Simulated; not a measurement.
An input:

Input:
```yaml
crystal:
  lattice:
    - [0.0, 2.6147778558, 2.6147778558]
    - [2.6147778558, 0.0, 2.6147778558]
    - [2.6147778558, 2.6147778558, 0.0]
  atoms:
    - { symbol: Mg, position: [0.0, 0.0, 0.0] }
    - { symbol: S, position: [0.5, 0.5, 0.5] }
kpoints:
  mp_grid: { grid: [9, 9, 9] }
basis: { xc_grid: 2 }
hamiltonian:
  xc: pbe
  pseudopotentials: { kind: paw }
scf:
  occupations: { method: gaussian, width: 0.01 }
relax:
  f_tol: 0.01
  max_steps: 60
  cell: { stress_tol: 0.015 }
output: { eigenvalues: true }
```

### Question
How many symmetry operations and irreducible k-points will the run report?

### Answer
48 operations, 35 of 729 k-points.

### Question
With a cutoff of 420 eV, how many plane waves at Γ?

### Answer
725.

It took very roughly 4 core-seconds on shared server cores.

Space group Fm-3m (rock salt). Symmetry was held in the PBE relaxation.

Potentials: the later of the program's two PAW sets.

The program is a plane-wave DFT code.
